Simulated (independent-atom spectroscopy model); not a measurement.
Simulated ion backscattering from a thin film (Rutherford cross sections with L'Ecuyer screening, mean atomic weights, no energy loss or resonances); ideal resolution, and atoms about as light as the ion give no peak. Conditions: 2.3 MeV ⁴He ions, scattering angle 170°.

Q: Which composition gives this spectrum?

```
energy (keV)  relative intensity
         169                0.12
        1848                29.5
        2055               100.0
```

In this model the signal per atom, relative to the largest, is 0.00118 for the peak at 169, 0.295 for the peak at 1848, 1.00 for the peak at 2055.

A. Li₈Pr₇Ge₁₀
B. LiPrGe₂
C. Li₄Pr₃Ge₄
D. LiPrGe

A: D. Assignments: 169 Li, 1848 Ge, 2055 Pr. Intensity over signal per atom gives Li 0.12/0.00118 ≈ 100, Ge 29.5/0.295 ≈ 100, Pr 100.0/1.00 ≈ 100, in the ratio 1 : 1 : 1.
